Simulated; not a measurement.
Molecular dynamics on a 2×2×2 supercell (32 atoms) of ZnCdO₂ (ordering on zincblende), relaxed with r2SCAN. Forces come from PBEsol in a PAW code: constant energy and volume (NVE), velocities drawn at 800 K, steps of 1.5 fs. Computed, non-magnetic; the trajectory is short and the cell small, so nothing here is a converged average. The structure comes from a prototype and may be hypothetical.

```yaml
crystal:
  lattice:
    - [6.7319448171, 0.0, 0.0]
    - [0.0, 6.7319448171, 0.0]
    - [0.0, 0.0, 9.7870049256]
  atoms:
    - { symbol: Zn, position: [0.0, 0.0, 0.0] }
    - { symbol: O, position: [0.0, 0.25, 0.1074177758] }
    - { symbol: Cd, position: [0.25, 0.25, 0.25] }
    - { symbol: O, position: [0.25, 0.0, 0.3925822242] }
    - { symbol: Zn, position: [0.0, 0.0, 0.5] }
    - { symbol: O, position: [0.0, 0.25, 0.6074177758] }
    - { symbol: Cd, position: [0.25, 0.25, 0.75] }
    - { symbol: O, position: [0.25, 0.0, 0.8925822242] }
    - { symbol: Zn, position: [0.0, 0.5, 0.0] }
    - { symbol: O, position: [0.0, 0.75, 0.1074177758] }
    - { symbol: Cd, position: [0.25, 0.75, 0.25] }
    - { symbol: O, position: [0.25, 0.5, 0.3925822242] }
    - { symbol: Zn, position: [0.0, 0.5, 0.5] }
    - { symbol: O, position: [0.0, 0.75, 0.6074177758] }
    - { symbol: Cd, position: [0.25, 0.75, 0.75] }
    - { symbol: O, position: [0.25, 0.5, 0.8925822242] }
    - { symbol: Zn, position: [0.5, 0.0, 0.0] }
    - { symbol: O, position: [0.5, 0.25, 0.1074177758] }
    - { symbol: Cd, position: [0.75, 0.25, 0.25] }
    - { symbol: O, position: [0.75, 0.0, 0.3925822242] }
    - { symbol: Zn, position: [0.5, 0.0, 0.5] }
    - { symbol: O, position: [0.5, 0.25, 0.6074177758] }
    - { symbol: Cd, position: [0.75, 0.25, 0.75] }
    - { symbol: O, position: [0.75, 0.0, 0.8925822242] }
    - { symbol: Zn, position: [0.5, 0.5, 0.0] }
    - { symbol: O, position: [0.5, 0.75, 0.1074177758] }
    - { symbol: Cd, position: [0.75, 0.75, 0.25] }
    - { symbol: O, position: [0.75, 0.5, 0.3925822242] }
    - { symbol: Zn, position: [0.5, 0.5, 0.5] }
    - { symbol: O, position: [0.5, 0.75, 0.6074177758] }
    - { symbol: Cd, position: [0.75, 0.75, 0.75] }
    - { symbol: O, position: [0.75, 0.5, 0.8925822242] }
kpoints:
  mp_grid: { grid: [2, 2, 2] }
hamiltonian:
  xc: pbesol
scf:
  occupations: { method: fermi_dirac, width: 0.069 }
md:
  ensemble: nve
  temperature: 800
  timestep: 1.5
  n_steps: 40
  initial_velocities: maxwell_boltzmann
  seed: 1540
```

Run as `dft run input.yaml --threads 4 --pin off --max-ram 3686MiB --backend cpu --events-out ev --progress --plain --runs-dir out`. It took 7.3 min on 4 threads of Arm Neoverse V1 (shared host), load about 0.7 per core; peak host memory 2.6 GiB.

```tsv
step	t (fs)	T (K)	free energy F from step 0 (meV/atom)	kinetic energy (meV/atom)	largest force (eV/Å)
0	0	800	0.0	100.2	0.03
1	1.5	794	0.7	99.4	0.30
2	3	776	3.0	97.2	0.60
3	4.5	746	6.8	93.4	0.90
4	6	707	11.7	88.5	1.20
5	7.5	660	17.6	82.6	1.49
6	9	608	24.2	76.1	1.76
7	10.5	554	31.0	69.3	2.00
8	12	501	37.6	62.7	2.19
9	13.5	453	43.6	56.7	2.32
10	15	412	48.7	51.6	2.39
11	16.5	381	52.7	47.7	2.40
12	18	360	55.3	45.0	2.33
13	19.5	350	56.6	43.8	2.23
14	21	350	56.5	43.8	2.12
15	22.5	360	55.3	45.0	2.11
16	24	376	53.2	47.1	2.11
17	25.5	398	50.5	49.8	2.08
18	27	423	47.4	52.9	2.03
19	28.5	448	44.2	56.1	1.97
20	30	472	41.1	59.1	1.89
21	31.5	494	38.4	61.8	1.79
22	33	512	36.2	64.1	1.74
23	34.5	525	34.5	65.7	1.73
24	36	532	33.6	66.7	1.70
25	37.5	534	33.3	66.9	1.64
26	39	530	33.8	66.4	1.57
27	40.5	520	35.1	65.1	1.47
28	42	504	37.1	63.1	1.46
29	43.5	483	39.8	60.5	1.47
30	45	457	43.1	57.2	1.55
31	46.5	427	46.8	53.5	1.82
32	48	396	50.7	49.6	2.17
33	49.5	365	54.6	45.7	2.54
34	51	336	58.2	42.1	2.85
35	52.5	312	61.3	39.0	3.07
36	54	294	63.6	36.8	3.17
37	55.5	283	64.9	35.4	3.15
38	57	279	65.4	34.9	3.00
39	58.5	282	65.0	35.3	2.76
40	60	290	64.0	36.3	2.44
```

The temperature starts at 800 K, is lowest at step 38 (279 K, 57 fs) and ends at 290 K. The atoms start on their lattice sites with kinetic energy alone, so much of it first passes into potential energy. The conserved energy stays within 0.18 meV an atom. By the last step the atoms have moved 0.20 Å in the root mean square, the drift of the whole cell taken out, 0.34 Å at most.

Positions (Å) and forces (eV/Å) at step 40:
```
Zn  -0.147  -0.279   0.119     0.047   0.508  -0.361
O    0.038   1.474   0.979    -0.055   0.501   0.947
Cd   1.726   1.725   2.391    -0.461   0.408   0.208
O    1.749   0.077   3.804    -0.982  -0.233  -0.603
Zn   0.007   0.186   4.838     0.862  -0.678   0.393
O   -0.028   1.772   5.871     0.497   0.426   1.024
Cd   1.661   1.391   7.423    -0.365   1.394  -0.594
O    1.510  -0.175   8.810     0.035  -0.136   0.084
Zn   0.069   3.176   0.043    -0.076   0.564  -0.079
O   -0.157   4.925   1.245     0.702  -0.695  -0.302
Cd   1.652   5.022   2.496    -0.175  -0.081  -0.206
O    1.880   3.401   3.957    -0.597  -0.161  -0.492
Zn   0.150   3.523   4.995    -0.450   0.048  -0.343
O   -0.002   5.252   5.983     0.473  -0.365   0.208
Cd   1.867   4.995   7.264    -0.689  -0.196  -0.148
O    1.603   3.382   8.651     0.912  -0.799   0.169
Zn   3.244  -0.066  -0.096    -1.417   0.136   1.046
O    3.401   1.756   1.023    -1.015  -0.757  -0.403
Cd   4.963   1.681   2.342     1.455   0.307   1.294
O    5.131   0.021   3.940    -1.241   0.521  -1.463
Zn   3.333   0.192   4.736     1.108  -0.222   1.229
O    3.390   1.646   6.084    -1.131   0.611  -1.043
Cd   5.016   1.646   7.308     1.205   0.187   0.643
O    4.861   0.131   8.926     2.009  -0.434  -1.318
Zn   3.501   3.305  -0.066    -0.683   0.691  -0.476
O    3.323   5.014   0.965    -0.671  -0.158   0.124
Cd   4.797   5.196   2.449     0.580  -0.428   0.756
O    5.146   3.474   3.817     0.197  -0.543  -0.146
Zn   3.556   3.515   4.945     0.071  -0.455   0.106
O    3.511   5.235   5.911    -0.141  -0.215   0.211
Cd   5.080   5.175   7.454     0.396  -0.245  -0.149
O    5.179   3.323   8.723    -0.402   0.501  -0.320
```
